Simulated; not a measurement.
## Stress against strain in LaHg2

```yaml
crystal:
  lattice:
    - [4.95800, 0.00000, 0.00000]
    - [-2.47900, 4.29375, 0.00000]
    - [0.00000, 0.00000, 3.64000]
  atoms:
    - { symbol: La, position: [0.00000, 0.00000, 0.00000] }
    - { symbol: Hg, position: [0.33333, 0.66667, 0.50000] }
    - { symbol: Hg, position: [0.66667, 0.33333, 0.50000] }
```

Atom numbers follow the list: La1, Hg2, Hg3.

The geometry is COD entry 1523851, unchecked; take it as a test cell.

No spin–orbit coupling, which matters for the heavy atoms here.

Method: DFT, LDA, all-electron LAPW, scalar-relativistic.

The runs use a Γ-centred 8×8×9 k mesh, Fermi–Dirac smearing of 0.08 eV, basis error target 1 meV/atom, no spin polarisation.

The strain is applied along the Cartesian axes of the cell as listed (the other components stay zero). Fractional coordinates are held (clamped ions).

σ is the change of stress from the unstrained cell, whose pressure is -3.00 GPa (positive in compression); in σ tension is positive, so slopes are stress–strain coefficients at that pressure. In a metal the k mesh adds noise.

Only quantities that a quadratic follows smoothly over the whole series are listed; rougher ones are left out.

| εzz | σzz (GPa) | σxx (GPa) |
| --- | --- | --- |
| -0.0200 | -1.05 | -0.77 |
| 0.0000 | 0.00 | 0.00 |
| 0.0100 | 0.45 | 0.37 |
| 0.0200 | 0.85 | 0.73 |

Task: Fit the series and read off the stiffness at zero strain.

Result: Least-squares fits y = p0 + p1 x + p2 x² to the rows give σzz (GPa): p1 = 47.5, p2 = -250; σxx (GPa): p1 = 37.5, p2 = -50. So C33 = 47 GPa and C13 = 37 GPa, for these axes.

Task: One run, at εzz = -0.0100, is withheld. Predict its row.

Result: The fits give -0.50, -0.38; the run gave -0.50, -0.38.

Cost: 5 timed runs behind this (inputs of 3 atoms) took 39 s to 3 min of wall time each (median 41 s), on one thread of Arm Neoverse V1 or Intel Xeon 6975P-C (Granite Rapids). Launch command: `dft run input.yaml --threads 1 --pin off --max-ram 4096MiB --backend cpu --events-out ev --progress --plain --runs-dir out`. The hosts were shared with other jobs. The program was a development build.
